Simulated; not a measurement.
## How far is this YbI₂ from the hull?

These are results of an electronic-structure code, DFT PBE, scalar-relativistic, plane waves, PAW, not measurements. All cells share a 420 eV cutoff and Γ-centred k meshes spaced at most about 0.3 Å⁻¹ (about 0.25 or finer for metals, 2π included). No spin polarisation.

The zero of energy is the elements' standard structures at the same level; no fitted shifts are applied.

All energies are static (0 K, no zero-point motion). Weakly bound directions are ill-defined at this level, which has no dispersion term (P-3m1), and this can change margins and order among such cells. These runs have no spin–orbit coupling, which can matter for I. In such compounds of Yb a zero gap at this level may well be an artefact, since no Hubbard U is applied. The reference form of I is held partly by dispersion forces, which this level lacks.

The competitors are the elements and 1 reference phase of this chemical system (from databases or known types: YbI2), relaxed at the same level; other known phases may be missing.

The candidate was reached from: YHg2 type (P6/mmm).

```
CELL_PARAMETERS angstrom
5.82150 0.00000 0.00000
-2.91075 5.04157 0.00000
0.00000 0.00000 3.90578
ATOMIC_POSITIONS crystal
Yb 0.00000 0.00000 0.00000
I 0.33333 0.66667 0.50000
I 0.66667 0.33333 0.50000
```

Task: Is it stable, and against what?

Result: Not the lowest form: another structure of the same formula lies lower. Its formation energy is -0.539 eV/atom. The lowest competing phase at this composition is this:

```csv
phase,space group,source,share of atoms,ΔE_f (eV/atom)
YbI2,P-3m1 (No. 164),Materials Project,1.0000,-1.518
```

The candidate lies 0.98 eV/atom above this phase. The candidate matches no cell in the subsets of the Crystallography Open Database and the Materials Project at hand. The margin is far too high for a likely synthesis.
